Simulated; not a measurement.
## Property card for GeBCN

GeBCN:
```xyz
4
Lattice="1.4712 0.8494 4.8212 -1.4712 0.8494 4.8212 0.0000 -1.6988 4.8212" Properties=species:S:1:pos:R:3 pbc="T T T"
B      0.0000     0.0000     0.0369
N      0.0000     0.0000    12.8484
Ge     0.0000     0.0000     7.1664
C      0.0000     0.0000     5.2592
```

Space group R3m (No. 160); conventional cell a = b = 2.9424 Å, c = 14.4636 Å, α = β = 90.00°, γ = 120.00°.

Method: DFT-PBE with PAW potentials. Structure relaxed to zero pressure with the same functional. Other levels are named where they apply.

Cell and energy:

| Item | Result |
|---|---|
| Volume per atom | 9.04 Å³ |
| Density | 5.03 g/cm³ |
| Formation energy from the elements (no fitted shifts) | 0.16 eV/atom |

Electronic structure:

| Quantity | Result |
|---|---|
| Band gap | 0.51 eV (indirect) |
| Valence-band maximum | at Γ |
| Conduction-band minimum | at F (3 equivalent valleys) |
| Smallest direct gap on the standard path | 1.17 eV |
| Electron effective mass | 0.26, 0.34, 0.47 mₑ (principal values) |
| Hole effective mass, band 1 of 2 at the edge | 0.65 along x, 2.0 along z (mₑ) |
| Hole effective mass, band 2 of 2 at the edge | 0.22 along x, 2.0 along z (mₑ) |
| Hole effective mass with spin–orbit coupling | 0.36, 0.36, 2.0 mₑ (principal values) |
| Gap with spin–orbit coupling | 0.50 eV |

Mechanics:

| Property | Value |
|---|---|
| Bulk modulus (Birch–Murnaghan fit) | 229 GPa |
| Pressure derivative B′ | 4.1 |

The start of the workflow was typed in or built on a structure type; neither database checked (COD, Materials Project) lists it. Its standing as an ambient phase is unchecked. The cell was relaxed with PBE under the symmetry of its start; its stability against distortions is not shown here. Its formation energy is positive at this level, so the cell may be metastable or incomplete. The references are the lowest solids computed at this level, not always the standard phases (solids in place of the gases). Spin–orbit coupling is left out wherever it is not named.

Potentials: the earlier of the program's two PAW sets.
